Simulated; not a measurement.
From formation energies to a reaction energy: Mg4O

These are results of an electronic-structure code, DFT PBE, scalar-relativistic, plane waves, PAW, not measurements. Settings: cutoff 420 eV, Γ-centred meshes spaced at most about 0.3 Å⁻¹, and about 0.25 Å⁻¹ or finer for metals (2π included), Gaussian smearing. No spin polarisation.

Formation energies are uncorrected and refer to the elements' standard structures at the same level (O₂ as a molecule).

These are static total energies at zero pressure.

A trial structure of Mg4O (reached from: Co4N type (Pm-3m); relaxed: space group Pm-3m (No. 221), a = 4.427 Å) has a formation energy of -0.774 eV/atom. At its composition the lowest mixture among the elements and 2 reference phases computed alike (others may be missing) consists of these:

```csv
phase,source,ΔE_f (eV/atom)
Mg (solid),element,-0.002
MgO (Fm-3m),Materials Project,-2.685
```

The lowest database cell of Mg (-0.002) lies slightly below the reference, hence the non-zero entry.

**Question.** Write the balanced decomposition and find its energy per atom, per formula unit and per mole of formula units.

**Answer.** Balancing Mg and O gives Mg4O → 3 Mg + MgO. The left side holds 5 atoms, and the products take 3/5 (Mg) and 2/5 (MgO) of them. The mixture therefore lies at 3/5 × (-0.002) + 2/5 × (-2.685) = -1.075 eV/atom. The reaction energy is -1.075 − (-0.774) = -0.301 eV/atom. Times 5 atoms that is -1.505 eV per Mg4O, and times 96.485 it is -145 kJ per mole of Mg4O. Decomposition is downhill, so the trial structure is unstable against this mixture.
